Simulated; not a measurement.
Given:

GaS:
```
CELL_PARAMETERS angstrom
      3.59435     0.00000     0.00000
     -1.79718     3.11280     0.00000
      0.00000     0.00000    16.12540
ATOMIC_POSITIONS crystal
  Ga 0.33333 0.66667 0.32578
  Ga 0.66667 0.33333 0.67422
  Ga 0.66667 0.33333 0.82578
  Ga 0.33333 0.66667 0.17422
  S  0.33333 0.66667 0.89193
  S  0.66667 0.33333 0.10807
  S  0.66667 0.33333 0.39193
  S  0.33333 0.66667 0.60807
```

This is the r²SCAN-relaxed structure.

Question: All from the unnamed program at the r²SCAN level (PAW), unless another level is named. Predict the formation energy from the elements (no fitted shifts).

Answer: -0.78 eV/atom.

Question: Give the valence-band maximum.

Answer: at Γ.

Question: What about the conduction-band minimum?

Answer: at M (3 equivalent valleys).

Space group P6_3/mmc. The r²SCAN relaxation kept the symmetry of its start. A crystal of weakly bound layers computed without a dispersion correction: the cell and the soft elastic constants depend strongly on that. The references are the lowest solids computed at this level, not always the standard phases. Scalar-relativistic: spin–orbit coupling is off unless named, which matters more the heavier the elements.

Potentials: the later of the program's two PAW sets.
